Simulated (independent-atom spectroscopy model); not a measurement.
**Electron backscattering and penetration of YbB₂**

Material: YbB₂, density 9.468 g/cm³ (from a cell in the Crystallography Open Database). Simulated by single-scattering Monte Carlo in a thick homogeneous target (6000 tracks per energy, so values carry statistical noise): Dirac partial-wave elastic cross sections of free atoms and continuous slowing down by the Joy-Luo formula, without straggling or secondary electrons. Tracks are followed down to 3 % of the beam energy or 100 eV, whichever is larger.

Beam tilt 0° from the normal.

```
beam (keV)  backscatter coefficient  mean exit energy / beam energy  depth holding 99 % of tracks (nm)  median deposition depth (nm)  radius holding 90 % of exits (nm)
         3                     0.37                            0.73                                 63                            18                                 27
        10                     0.40                            0.74                                360                           100                                180
        30                     0.43                            0.75                               2000                           570                               1000
```

Run: 1.3 s of CPU time on 1 thread of Intel(R) Xeon(R) Processor @ 2.60GHz (shared host), peak memory 0.87 GiB.
